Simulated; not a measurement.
A geometry of SnSe away from equilibrium: the start of the relaxation of a randomly generated symmetric cell of SnSe (space group No. 166). All values below come from PBEsol (plane waves to 420 eV, PAW, scalar-relativistic). Γ-centred k-mesh 6×6×6 on the run's cell (coarser than for final values), Fermi–Dirac smearing 0.05 eV.

```xyz
4
Lattice="2.4259 1.4006 6.8996 -2.4259 1.4006 6.8996 0.0000 -2.8012 6.8996" Properties=species:S:1:pos:R:3 pbc="T T T"
Se     0.0000     0.0000    17.1701
Se     0.0000     0.0000     3.5288
Sn     0.0000     0.0000    10.3495
Sn     0.0000     0.0000     0.0000
```

Problem. Give the Cartesian forces on all atoms (eV/Å).

Solution. 
| atom | Fx | Fy | Fz |
|---|---|---|---|
| Se1 | 0.00 | 0.00 | 0.58 |
| Se2 | 0.00 | 0.00 | -0.58 |
| Sn3 | 0.00 | 0.00 | 0.00 |
| Sn4 | 0.00 | 0.00 | 0.00 |

Problem. What is the pressure?

Solution. +1.0 GPa, compression positive.

Problem. How much energy per atom can still be gained by relaxing?

Solution. about 1.13 eV/atom; the path ends in Fm-3m (No. 225) (rock salt type).

No spin polarisation in the result.

The run could not lose the symmetry of its start.

The first start was generated by a random draw of sites in a space group. A measured structure of SnSe has the same space group, Fm-3m (No. 225); the sites were not compared with it. Another known form has space group No. 62.
